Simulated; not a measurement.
SiMo₂N in space group P6_3/mmc (No. 194; Si on 2d, Mo on 4f, N on 2a) at seven volumes, r²SCAN (plane waves, PAW), shape and atoms relaxed at each. One row is withheld.

```
V (Å³/atom)  P (GPa)
-----------  -------
11.214         28.00
11.584         16.46
11.953             ?
12.323         -0.01
12.693         -6.93
13.063        -12.82
13.432        -17.70
```

Problem. Fit the shown pressures and predict the withheld one.

Solution. P = (3/2)B₀(x^(7/2) − x^(5/2))[1 + (3/4)(B′ − 4)(x − 1)] with x = (V₀/V)^(2/3). Least squares on the six rows gives V₀ = 12.309 Å³/atom, B₀ = 244 GPa, B′ = 4.31. At V = 11.953, x = 1.0198 and P = 7.63 GPa. The run itself gave 7.30 GPa.

The start of the workflow was typed in or built on a structure type; neither database checked (COD, Materials Project) lists it. Whether it is the stable phase at ambient conditions was not checked. The r²SCAN relaxation kept the symmetry of its start; whether a distortion lowers the energy is not shown. The five larger volumes are ferromagnetic, the only order run, not a proven ground state. The two smallest started ferromagnetic but ended without moments, so the one fitted curve spans a magnetic and a non-magnetic state. Other orbital occupations within this spin state were not tried. No Hubbard U is applied.

Potentials: the earlier of the program's two PAW sets.
